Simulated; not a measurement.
GaAs:
```cif
data_As4Ga4
_chemical_formula_sum 'Ga4 As4'
_space_group_name_H-M_alt 'F-43m'
_space_group_IT_number 216
_space_group_name_Hall 'F -4 2 3'
_cell_length_a 5.60266
_cell_length_b 5.60266
_cell_length_c 5.60266
_cell_angle_alpha 90.000
_cell_angle_beta 90.000
_cell_angle_gamma 90.000
loop_
_atom_site_label
_atom_site_type_symbol
_atom_site_symmetry_multiplicity
_atom_site_Wyckoff_symbol
_atom_site_fract_x
_atom_site_fract_y
_atom_site_fract_z
_atom_site_occupancy
Ga1 Ga 4 a 0.00000 0.00000 0.00000 1
As1 As 4 c 0.25000 0.25000 0.25000 1
```
(The calculation used a cell of 2 atoms; values per cell refer to that cell.)

Relaxed with LDA.

Which orbitals make up the states near the band edges in plane-wave PAW LDA?

Top 1 eV of the valence band: As 4p 76 %, Ga 4p 21 %. Bottom 1 eV of the conduction band: Ga 4p 31 %, Ga 4s 28 %, As 4s 21 %, As 4p 15 %. Projections are on Löwdin-orthogonalised atomic valence shells; empty p or d shells of many metals are not among them.

Tabulate the density of states.

States/eV per cell of 2 atoms, in 0.25 eV bins, energy from the valence-band maximum.

```
E (eV)  total  As 4p  Ga 4p  Ga 4s
------  -----  -----  -----  -----
-7.85    0.00   0.00   0.00   0.00
-7.60    0.00   0.00   0.00   0.00
-7.35    0.00   0.00   0.00   0.00
-7.10    0.00   0.00   0.00   0.00
-6.85    0.88   0.39   0.02   0.45
-6.60    2.32   1.02   0.19   1.00
-6.35    1.04   0.46   0.09   0.41
-6.10    0.69   0.30   0.06   0.25
-5.85    0.53   0.23   0.05   0.19
-5.60    0.42   0.18   0.04   0.14
-5.35    0.35   0.15   0.03   0.11
-5.10    0.29   0.13   0.03   0.09
-4.85    0.24   0.11   0.02   0.07
-4.60    0.21   0.09   0.02   0.06
-4.35    0.18   0.08   0.02   0.05
-4.10    0.32   0.16   0.08   0.04
-3.85    1.25   0.72   0.44   0.06
-3.60    1.11   0.64   0.37   0.06
-3.35    1.04   0.60   0.34   0.06
-3.10    1.13   0.66   0.37   0.06
-2.85    1.40   0.85   0.46   0.05
-2.60    1.56   0.97   0.50   0.05
-2.35    1.47   0.93   0.46   0.04
-2.10    1.40   0.91   0.43   0.04
-1.85    1.36   0.90   0.40   0.03
-1.60    1.31   0.90   0.37   0.02
-1.35    1.27   0.89   0.34   0.02
-1.10    0.91   0.66   0.23   0.01
-0.85    0.58   0.43   0.13   0.01
-0.60    0.41   0.31   0.08   0.00
-0.35    0.24   0.19   0.04   0.00
-0.10    0.08   0.06   0.01   0.00
0.15     0.00   0.00   0.00   0.00
0.40     0.00   0.00   0.00   0.00
0.65     0.00   0.00   0.00   0.00
0.90     0.00   0.00   0.00   0.00
1.15     0.05   0.01   0.01   0.02
1.40     0.26   0.04   0.09   0.07
1.65     0.61   0.12   0.21   0.14
1.90     0.98   0.23   0.31   0.23
2.15     1.34   0.34   0.42   0.31
2.40     1.90   0.52   0.59   0.43
2.65     1.47   0.42   0.44   0.33
2.90     0.98   0.29   0.28   0.20
3.15     0.89   0.26   0.28   0.16
3.40     0.93   0.25   0.33   0.15
3.65     0.79   0.19   0.35   0.10
3.90     0.79   0.18   0.39   0.08
4.15     1.25   0.28   0.67   0.09
4.40     2.12   0.50   1.10   0.11
4.65     1.31   0.33   0.66   0.08
4.90     1.10   0.28   0.58   0.06
5.15     1.14   0.29   0.57   0.06
```

The cell was relaxed with LDA under the symmetry of its start. Spin–orbit coupling is left out wherever it is not named.

Potentials: the earlier of the program's two PAW sets. The files were generated under PBE; for other functionals the program regenerates the frozen cores, and for LDA and PBEsol the local potential too.
